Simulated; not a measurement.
Cells of ZnCu$_{2}$SnSe$_{4}$ relaxed with PBE (plane waves to 420 eV, PAW, scalar-relativistic), each with a space-group label. One label is wrong.

**A**, labelled Fmm2 (No. 42)
```xyz
8
Lattice="5.4493 0.0000 0.0000 0.0000 5.4493 0.0000 0.0000 0.0000 5.5028" Properties=species:S:1:pos:R:3 pbc="T T T"
Cu     2.7246     0.0000     4.2289
Cu     0.0000     2.7246     4.2289
Se     0.0000     0.0000     1.4811
Se     2.7246     0.0000     1.4825
Se     0.0000     2.7246     1.4825
Se     2.7246     2.7246     1.4821
Sn     0.0000     0.0000     4.2332
Zn     2.7246     2.7246     4.2347
```

**B**, labelled I-4 (No. 82)
```
CELL_PARAMETERS angstrom
     -2.88182     2.88182     5.76298
      2.88182    -2.88182     5.76298
      2.88182     2.88182    -5.76298
ATOMIC_POSITIONS crystal
  Cu 0.00000 0.00000 0.00000
  Cu 0.75000 0.25000 0.50000
  Zn 0.25000 0.75000 0.50000
  Sn 0.50000 0.50000 0.00000
  Se 0.63874 0.62945 0.52864
  Se 0.10081 0.11010 0.47136
  Se 0.37056 0.89919 0.00930
  Se 0.88989 0.36126 0.99070
```

**C**, labelled I4/mmm (No. 139)
```yaml
crystal:
  lattice:
    - [-3.38662, 3.38662, 5.04930]
    - [3.38662, -3.38662, 5.04930]
    - [3.38662, 3.38662, -5.04930]
  atoms:
    - { symbol: Cu, position: [0.72924, 0.72924, 0.00000] }
    - { symbol: Cu, position: [0.27076, 0.27076, 0.00000] }
    - { symbol: Se, position: [0.50000, 0.50000, 0.50000] }
    - { symbol: Se, position: [0.00000, 0.00000, 0.50000] }
    - { symbol: Se, position: [0.50000, 0.00000, 0.00000] }
    - { symbol: Se, position: [0.00000, 0.50000, 0.00000] }
    - { symbol: Sn, position: [0.00000, 0.00000, 0.00000] }
    - { symbol: Zn, position: [0.50000, 0.50000, 0.00000] }
```

**D**, labelled R-3m (No. 166)
```
CELL_PARAMETERS angstrom
      2.22753     1.28606    10.24261
     -2.22753     1.28606    10.24261
      0.00000    -2.57212    10.24261
ATOMIC_POSITIONS crystal
  Cu 0.31871 0.31871 0.31871
  Cu 0.68129 0.68129 0.68129
  Se 0.87830 0.87830 0.87830
  Se 0.12170 0.12170 0.12170
  Se 0.24203 0.24203 0.24203
  Se 0.75797 0.75797 0.75797
  Sn 0.00000 0.00000 0.00000
  Zn 0.50000 0.50000 0.50000
```

Problem. Which label is wrong, and what should it be (tolerance 0.01 Å)?

Solution. A: its symmetry is P4/mmm (No. 123), tP8; a = 5.449 Å, b = 5.449 Å, c = 5.503 Å, α = 90.00°, β = 90.00°, γ = 90.00°.

Each run could gain symmetry but not lose that of its start, so entries can be saddle points. From databases, or of a type measured for this composition: I-4, tI16; the others are generated cells (placed on structure types, drawn at random, substituted or restacked) that were not matched to a known phase here.

No spin polarisation in the result.
